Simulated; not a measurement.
Data:

VN:
```yaml
crystal:
  lattice:
    - [0.00000, 2.05202, 2.05202]
    - [2.05202, 0.00000, 2.05202]
    - [2.05202, 2.05202, 0.00000]
  atoms:
    - { symbol: V, position: [0.50000, 0.50000, 0.50000] }
    - { symbol: N, position: [0.00000, 0.00000, 0.00000] }
```
The run is spin-polarised; directions of the spins, atom by atom: ↓ 0.

This is the r²SCAN-relaxed structure.

Problem. All from r²SCAN (plane waves, PAW), unless another level is named. Give the electronic character.

Solution. metallic (no gap).

Problem. Next, the density of states at the Fermi level?

Solution. 0.75 states/eV per atom (mean over ±0.08 eV).

Problem. Predict the formation energy from the elements (no fitted shifts).

Solution. -1.14 eV/atom.

Space group Fm-3m (rock salt). The r²SCAN relaxation kept the symmetry of its start. The final state is ferromagnetic, the only order run, not a proven ground state. The cell computed holds one magnetic atom, so no antiferromagnetic order was within reach. Other orbital occupations within this spin state were not tried. No Hubbard U is applied. The references are the lowest solids computed at this level, not always the standard phases (solids in place of the gases).

Potentials: the earlier of the program's two PAW sets. The files were generated under PBE; for other functionals the program regenerates the frozen cores, and for LDA and PBEsol the local potential too.
